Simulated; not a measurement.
A comparison from first-principles data. For a tunnel junction or a leaky gate film, the slowest evanescent state at the electrodes' Fermi level sets the resistance.

The yardstick is sapphire. The Fermi level is put at mid-gap. Of the planes computed for each crystal, the one with the slowest decay is listed. Wanted: the thickness for 6 decades of attenuation, and how many decades a 2.0 nm film gains over the reference.

Computed with a plane-wave PAW program. plane, in the cell as filed, gap, decay constant k, slowest state: r²SCAN, complex band structure, on cells taken as filed or relaxed beforehand.

Not checked to be the ambient phase: K2PdF6 (P-3m1, hP9); NaCaVO4 (Cmcm, oS28); Cs2KYF6 (Fm-3m, cF40); MgHOF (Pnma, oP16); CaPdF6 (R-3, hR8). Run without spin polarisation: NaCaVO4 (Cmcm, oS28). Cells under pressure at the level used (negative: too large): NaCaVO4 (Cmcm, oS28) −6 GPa, Cs2KYF6 (Fm-3m, cF40) −2 GPa, sapphire −7 GPa, MgHOF (Pnma, oP16) −4 GPa. Spin–orbit coupling is left out unless named; it moves the gap of K2PdF6 (P-3m1, hP9) by under 0.05 eV; no shift is given for Cs2KYF6 (Fm-3m, cF40), CaPdF6 (R-3, hR8).

Working rules: decades per nm = 2k × 10 Å/ln 10 = 8.686 k; thickness = 6/(decades per nm); extra decades of a 2.0 nm film = 2.0 × (row − reference).

```
crystal                        plane, in the cell as filed  gap on the mesh (eV)  k at mid-gap (1/Å)  planes computed  slowest state  decades per nm  thickness (nm)  decades beyond the reference
-----------------------------  ---------------------------  --------------------  ------------------  ---------------  -------------  --------------  --------------  ----------------------------
K2PdF6 (P-3m1, hP9)                                  (110)                  2.58               0.545                1          off Γ               ?               ?                             ?
NaCaVO4 (Cmcm, oS28)                                 (110)                  3.82               0.489                2           at Γ               ?               ?                             ?
Cs2KYF6 (Fm-3m, cF40)                                (110)                  7.25               0.515                1           at Γ           4.473            1.34                           2.2
sapphire (α-Al2O3), reference                        (001)                  6.77               0.391                3           at Γ           3.396            1.77                           0.0
MgHOF (Pnma, oP16)                                   (010)                  5.48               0.433                2           at Γ           3.761            1.60                           0.7
CaPdF6 (R-3, hR8)                                    (110)                  2.66               0.604                1           at Γ           5.246            1.14                           3.7
```

Fill in the missing entries.


- K2PdF6 (P-3m1, hP9): decades per nm: 8.686 × 0.545 = 4.734; thickness: 6/4.734 = 1.27 nm; decades beyond the reference: 2.0 × (4.734 − 3.396) = 2.7.
- NaCaVO4 (Cmcm, oS28): decades per nm: 8.686 × 0.489 = 4.247; thickness: 6/4.247 = 1.41 nm; decades beyond the reference: 2.0 × (4.247 − 3.396) = 1.7.

By decades per nm (highest first): CaPdF6 (R-3, hR8) (5.246 ± 0.31), K2PdF6 (P-3m1, hP9) (4.734 ± 0.28) ≈ Cs2KYF6 (Fm-3m, cF40) (4.473 ± 0.27) ≈ NaCaVO4 (Cmcm, oS28) (4.247 ± 0.25), MgHOF (Pnma, oP16) (3.761 ± 0.23), sapphire (3.396 ± 0.20). The ± follows from allowances picked for this note (decay constant k 6 %), carried to first order and added in quadrature; ≈ joins neighbours closer than their two ± added in quadrature. 5 of the 5 others clearly beat the reference on this figure.

The gaps are the functional's own, as a rule smaller than measured ones, and k shrinks with them; planes not computed could decay more slowly; interface matching and symmetry filtering by the electrodes are not included. Where several phases of a formula are at hand, those over 0.1 eV/atom above the lowest were not drawn (by r²SCAN where it compared them, else by the largest value; a layered or molecular lowest phase counts only with a dispersion term); other phases could lie lower still. Crystals of Pb, Bi, Tl or Hg, those whose gap spin–orbit coupling moves by over 0.3 eV, and those of Te, I or Sb with no such test at hand were not drawn. The rows are a sample and no shortlist: familiar crystals first, some related and some not, whatever their agreement with measurement; tables with many equal figures were not kept. Limits of the draw: gap over 1 eV, no layered crystals, primitive or conventional cells alone; no unfamiliar magnets, and cubic perovskites only if shown or known to be stable. As a rule kept out of such tables: 4f compounds, open-shell compounds run without a Hubbard term, cells found unstable in the tests at hand, cells close to a higher symmetry, and runs set to a pressure or over 12 % in volume from the crystal's fullest run.
